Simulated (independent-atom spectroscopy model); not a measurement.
**YNiBC: electron backscattering and penetration**

Material: YNiBC, density 5.821 g/cm³ (from a DFT-relaxed cell). Simulated by single-scattering Monte Carlo in a thick homogeneous target (6000 tracks per energy, so values carry statistical noise): Dirac partial-wave elastic cross sections of free atoms and continuous slowing down by the Joy-Luo formula, without straggling or secondary electrons. Tracks are followed down to 3 % of the beam energy or 100 eV, whichever is larger.

Beam tilt 70° from the normal.

```
beam (keV)  backscatter coefficient  mean exit energy / beam energy  depth holding 99 % of tracks (nm)  median deposition depth (nm)  radius holding 90 % of exits (nm)
         3                     0.55                            0.76                                 64                            14                                 43
         5                     0.56                            0.78                                140                            32                                 90
        10                     0.57                            0.81                                420                           100                                260
```

Run: 0.51 s of CPU time on 1 thread of Intel(R) Xeon(R) Processor @ 2.60GHz (shared host), peak memory 0.87 GiB.
